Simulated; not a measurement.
An unnamed-code run. Input:

Unnamed-code input:
```yaml
crystal:
  lattice:
    - [4.8827314439, 0.0, 0.0]
    - [0.0, 4.8827314439, 0.0]
    - [0.0, 0.0, 4.8827314439]
  atoms:
    - { symbol: Si, position: [0.5, 0.5, 0.5] }
    - { symbol: Si, position: [0.0, 0.0, 0.0] }
    - { symbol: Mo, position: [0.0, 0.5, 0.25] }
    - { symbol: Mo, position: [0.0, 0.5, 0.75] }
    - { symbol: Mo, position: [0.25, 0.0, 0.5] }
    - { symbol: Mo, position: [0.75, 0.0, 0.5] }
    - { symbol: Mo, position: [0.5, 0.25, 0.0] }
    - { symbol: Mo, position: [0.5, 0.75, 0.0] }
kpoints:
  mp_grid: { grid: [9, 9, 9] }
hamiltonian:
  xc: r2scan
  pseudopotentials: { kind: paw }
scf:
  occupations: { method: gaussian, width: 0.05 }
relax:
  f_tol: 0.01
  max_steps: 60
  cell: { stress_tol: 0.015 }
output: { eigenvalues: true }
```

Output (shortened):

```
Relaxation: its limit of steps is 60 (relax.max_steps)
Pseudopotentials: kind: paw
Pseudopotential: Si, paw, valence charge 4
Pseudopotential: Mo, paw, valence charge 14
Functional definition: r2SCAN
Crystal: 8 atoms, lattice volume = 116.410 Å³
Basis set: ecut = 500 eV, 2945 PW (Γ), exchange–correlation on 144×144×144 points (64 copies of the dense FFT grid, shifted against one another)
Bands: 56, of which v1, the nominal top of the filled ones, is band 46 counted from 1 (45 counted from 0)
Symmetry: 48 space group operations
Space group: Pm-3n (ITA 223), of the structure as read, at distance tolerance 4.9e-5 Å
k-points: 35 of 729
PAW frozen core: Si, regenerated for the run's functional
PAW frozen core: Mo, regenerated for the run's functional
Initial wavefunctions: pseudopotential atomic-orbital guess
Eigensolver: davidson
Functional: x = r2scan, c = r2scan; τ floored in thin density (d = 2e-4 eV/Å³)
all-band conjugate gradients solve this SCF's bands
SCF 1 converged in 6 iterations: F = -31086.379020 eV  dr2 = 1.58e-8
relax step   1: F+E_penalty+E_count = -31086.37901982 eV  Δ(F+E_penalty+E_count) = +0.000e0 eV  max|allowed force component| = 2.718e-17 eV/Å  Δτ_max = 0.0000 Å  P = +0.051 GPa  Ω = 116.410 Å³  (6 SCF iters, dr2 threshold 1.00e-7 eV, accepted)
density extrapolation: transplant  |δρ|_rms = 6.278e-2 e/Å³  SAD shift = 4.647e-4 e/Å³
Crystal: 8 atoms, lattice volume = 116.461 Å³
Initial density: handed on by an earlier stage of this run
Initial wavefunctions: those handed on with the density
SCF 2 converged in 4 iterations: F = -31086.378997 eV  dr2 = 2.43e-9
relax step   2: F+E_penalty+E_count = -31086.37899677 eV  Δ(F+E_penalty+E_count) = +2.305e-5 eV  max|allowed force component| = 2.804e-17 eV/Å  Δτ_max = 0.0000 Å  P = -0.064 GPa  Ω = 116.461 Å³  energy of the carried Pulay correction = -2.105e-5 eV  (4 SCF …
density extrapolation: transplant  |δρ|_rms = 6.277e-2 e/Å³  SAD shift = 2.579e-4 e/Å³
Crystal: 8 atoms, lattice volume = 116.432 Å³
SCF 3 converged in 6 iterations: F = -31086.379014 eV  dr2 = 2.06e-12
relax step   3: F+E_penalty+E_count = -31086.37901411 eV  Δ(F+E_penalty+E_count) = +5.712e-6 eV  max|allowed force component| = 3.086e-17 eV/Å  Δτ_max = 0.0000 Å  P = +0.000 GPa  Ω = 116.432 Å³  energy of the carried Pulay correction = -9.368e-6 eV  (6 SCF iters, accepted)
Crystal: 8 atoms, lattice volume = 116.432 Å³
Initial wavefunctions: pseudopotential atomic-orbital guess (no wavefunctions were taken with the density)
SCF 4 converged in 4 iterations: F = -31086.379018 eV  dr2 = 1.28e-13
relax step   4: F+E_penalty+E_count = -31086.37901846 eV  Δ(F+E_penalty+E_count) = -4.354e-6 eV  max|allowed force component| = 4.434e-17 eV/Å  Δτ_max = 0.0000 Å  P = +0.000 GPa  Ω = 116.432 Å³  stress off target by 9.80e-5 GPa  SCF on the basis re-selected …
SCF converged after 4 iterations
Stability not checked: this state was not tested for a lower state beside it, because too few of the mixer's solves of this state at the end of the SCF gave a …
Free energy (F): -31086.379018 eV
Harris-Foulkes:  -31086.379018 eV  (|F-HF|=1.09e-11)
Internal energy: -31086.375086 eV  (E = F + TS)
E sigma→0 (E₀):  -31086.377052 eV
Entropy (-TS):   -0.003932 eV (-0.492 meV/atom)
Fermi energy:    19.830711 eV
--- Per-component energies (eV) ---
  E_band       = -415.484618
  E_kinetic    = 2740.369176
  E_local      = -5485.642068  (includes V_loc(G=0)·N_el)
  E_nonlocal   = 904.520684
  E_hartree    = 1920.893463
  E_xc         = -1180.770425
  E_vxc        = -1647.945006  (∫ρ·V_xc dr)
  E_paw        = -20344.498844  (= ΣΔE_a)
  E_vpaw       = -875.251769  (= ΣTr[D̂ρ^β])
  E_aug_tail   = -0.000015  (compensation charges beyond the density's cutoff)
  E_vtau       = 106.677475  (kinetic-family band-sum trace: ∫τ·v_τ [+ j·A + Jᵃ·Aᵃ] dr)
  E_ewald      = -9639.766971
  E_core_change = -1.480088  (= ΣΔE_core)
  E_smearing   = -0.003932  (= −TS)
  E_closure    = 0.000000  (closes the sum)
  Σ components = -31086.379018   (vs F -31086.379018, Δ=0.00e0)
--- Forces (eV/Å), atoms counted from 1 ---
  atom   1  Si     0.00000000     0.00000000     0.00000000
  atom   2  Si     0.00000000     0.00000000     0.00000000
  atom   3  Mo     0.00000000     0.00000000     0.00000000
  atom   4  Mo     0.00000000     0.00000000     0.00000000
  atom   5  Mo     0.00000000     0.00000000     0.00000000
  atom   6  Mo     0.00000000     0.00000000     0.00000000
  atom   7  Mo     0.00000000     0.00000000     0.00000000
  atom   8  Mo     0.00000000     0.00000000     0.00000000
  max |Σ_I F_I| component: 1.04e-17 eV/Å
--- Stress (GPa, compression-positive) ---
        0.000098       0.000000       0.000000
        0.000000       0.000098       0.000000
        0.000000       0.000000       0.000098
  P = ⅓ Tr σ = 0.0001 GPa (0.001 kbar)
  The stress holds the Pulay correction. Without it, at fixed plane waves, as pw.x and ABINIT print it: P = -0.0660 GPa
  The stress includes an estimate of the error left by incomplete SCF convergence (largest component  0.0000 GPa …
--- Band table (eV; the first three rows and the last of 35) ---
  k-point 0: bands = ["-43.4610", "-43.3310", "-43.3310", "-42.9693", "-42.9693", "-42.9693", "-18.0318", "-18.0318", "-17.8103", "-16.9724", "-16.9724", "-16.9724", "-16.4351", "-16.4351", "-16.4351", "-16.4009", "-16.4009", "-16.4009", "-16.2656", …
  k-point 1: bands = ["-43.4547", "-43.3340", "-43.3230", "-42.9816", "-42.9693", "-42.9693", "-18.0292", "-17.9940", "-17.7873", "-16.9702", "-16.9702", "-16.9523", "-16.4664", "-16.4664", "-16.4301", "-16.4169", "-16.3658", "-16.3658", "-16.2717", …
  k-point 2: bands = ["-43.4381", "-43.3426", "-43.2980", "-43.0169", "-42.9693", "-42.9693", "-18.0217", "-17.9501", "-17.6524", "-16.9650", "-16.9650", "-16.8963", "-16.4994", "-16.4994", "-16.4632", "-16.4155", "-16.3236", "-16.3236", "-16.2864", …
  k-point 34: bands = ["-43.2199", "-43.2070", "-43.2070", "-43.1430", "-43.1430", "-43.1341", "-17.0530", "-17.0530", "-17.0392", "-16.8672", "-16.8646", "-16.7144", "-16.7144", "-16.6804", "-16.4843", "-16.4515", "-16.4515", "-16.3964", "-16.3964", …
  band table: 56 of 56 bands, residual norms ≤ 1.0e-3 eV
--- Relaxed structure (3 steps of the walk, 2 accepted, 1 SCFs on fresh bases) ---
  F+E_penalty+E_count = -31086.37901846 eV   max|allowed force component| = 4.434e-17 eV/Å   (the final SCF, on the basis selected at the relaxed cell)
to start a new deck from the relaxed geometry:
  cell:  # Å, volume = 116.4322 Å³
    - [4.88304870231281, 0.0, 0.0]
    - [0.0, 4.88304870231281, 0.0]
    - [0.0, 0.0, 4.88304870231281]
  atoms:
    - { symbol: Si, position: [0.5, 0.5, 0.5] }
    - { symbol: Si, position: [0.0, 0.0, 0.0] }
    - { symbol: Mo, position: [0.0, 0.5, 0.25] }
    - { symbol: Mo, position: [0.0, 0.5, 0.7500000000000001] }
    - { symbol: Mo, position: [0.25, 0.0, 0.5] }
    - { symbol: Mo, position: [0.7500000000000001, 0.0, 0.5] }
    - { symbol: Mo, position: [0.5, 0.25, 0.0] }
    - { symbol: Mo, position: [0.5, 0.7500000000000001, 0.0] }
```

Cost: roughly 90 core-seconds on shared cores.

Symmetry was held in the r²SCAN relaxation. The run is not spin-polarised. Scalar-relativistic: spin–orbit coupling is off unless named, which matters more the heavier the elements.

Potentials: the later of the program's two PAW sets.

The unnamed code is a plane-wave DFT program.
